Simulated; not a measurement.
# BaPtSb-type CmCrGe

Method: PBEsol, scalar-relativistic; collinear spin; PAW, 420 eV, 8×8×8 k-mesh, Gaussian smearing of 0.05 eV; PAW files: the program's generated set soft_2.

```xyz
3
Lattice="4.3023 0.0000 0.0000 -2.1511 3.7259 0.0000 0.0000 0.0000 3.6970" Properties=species:S:1:pos:R:3 pbc="T T T"
Cm    0.0000    0.0000    0.0000
Cr    2.1511    1.2420    1.8485
Ge    0.0000    2.4839    1.8485
```

The cell came from substitution into a structure type; whether the compound takes it is for experiment to say.

Magnetic state: ferrimagnetic, site spin moments Cm 6.62; Cr -2.83 μB.

Cell and atoms are those of this level's equilibrium.

Path: Γ–M–K–Γ–A–L–H–A | L–M | H–K, with Γ = (0.000, 0.000, 0.000), M = (0.500, 0.000, 0.000), K = (0.333, 0.333, 0.000), A = (0.000, 0.000, 0.500), L = (0.500, 0.000, 0.500), H = (0.333, 0.333, 0.500) in reciprocal vectors of the calculation's cell.

Problem. Is it a metal or an insulator, and if it has a gap, where are the band edges on this path?

Solution. A metal: bands cross the Fermi level.

Bands as a text map, energy in eV from the Fermi level (dashes), each leg drawn with the same width, + spin up, o spin down, # both:
```
  2.86 |oo         o +# o   oo  o  o# o                  #    ++         ##
  2.57 |  o   ++++#+##+#   o  oo +o+ # +              +o#   ++  +++  +++##+
  2.29 |   o#++ oo o    ##o       +++++#++++++++++++++++#+++  ++   ++  +o  
  2.00 |#o ++###+oo      +#oo#o +#+   o o+           +oo     +ooo##   +o   
  1.71 |++###oooo++#####+++++++##+    +#oo###########o#+  ###ooo#oo###o ++#
  1.43 |###oooooooo##ooo#######o#oooooo##oooooooooooo#oooooooo##oooooo###oo
  1.14 | ++++ooooo#ooooooo+++  +     ooo##o##########o#oo ####ooooo###o#ooo
  0.86 |+  o###++###oooo##o# ++  oooooo  +++++++++ +++ ooo++#+++##+ #++  oo
  0.57 |ooo#        ++ +  oooo  #ooooo o#      +#### +o oo   ++o   # +++#+ 
  0.29 |oooo+         +   +ooooo +    o  oo##ooo    oo+oo ##  o     ++ o  +
  0.00 |-o--o#-------++---o-o--o--+---##--+--++++-----o#----##------+o#++++
 -0.29 |  o   ##oo ++  + # o    o  +######ooooooo#########oo  + oo##o      
 -0.57 |   o   +++#oo  o# o      ooo   o o          ooo        #+++ o      
 -0.86 |    o++    ++##+ +              oo     o####        ooo++  #ooooo##
 -1.14 |o   +o   ooooooooo#o o           ooooo##oooo#oo   oooo+    o#ooo#oo
 -1.43 | ###o##ooo      o+### oooo    ooooooo#oooooo # o  ooo#####ooooo#   
 -1.71 |+++  oo###oooooo+o +++++++##o###+   +oooo  oo ###o  ++oooo#  ++ ooo
 -2.00 |++  oooooo##oooooo  ++++    +++++++##    oo o ++++###oooooooo++ ooo
 -2.29 |+###+#+####+++++#+###+++++++++++++#++++++++++#+++++++#+++##++###+++
 -2.57 |#++##++++++#+++++##++####++++++++#+++++++##+++#+++++#++++++####++++
 -2.86 |+##+++   +++o  o+++##++++++++++###     ##+ #  +#++ o+         +    
 -3.14 |oo+         +#++    ooooooooooo   #####     #+#ooo#+           o ++
 -3.43 |  o           o    +     +       ##  o++    +o     #+         ++#oo
 -3.71 |   +              +o      o     o     oo++++o+o     o+     +++oo+o 
 -4.00 |   o+        oo   o       +    o+       oooo  +o     o+    ooo   +o
 -4.29 |    o+      #++###         oooo+               +oo    o+          +
 -4.57 |     o+  +##               + ++                 +      o#          
 -4.86 |      o##o                  +                    +       ##        
        Γ      M      K      Γ      A      L      H      AL       MH      K
```

Without a U the 5f levels of Cm lie too near the Fermi level, so their share of the states there, and what hangs on it, is overstated. Spin–orbit coupling, which matters for such heavy elements, is left out. The run wasn't fully tested for a lower electronic state. Site moments are of spin, integrated over atomic spheres. The antiparallel order was set by the start and isn't a prediction.

A run of the calculation behind this (3 atoms in its input, 2 SCF iterations) took 37 s (wall time) on 4 threads of Arm Neoverse V1. The command was `dft run input.yaml --threads 4 --pin off --max-ram 4096MiB --backend cpu --events-out ev --progress --plain --runs-dir out`. The host was shared, so the time is rough. The program was a development build.
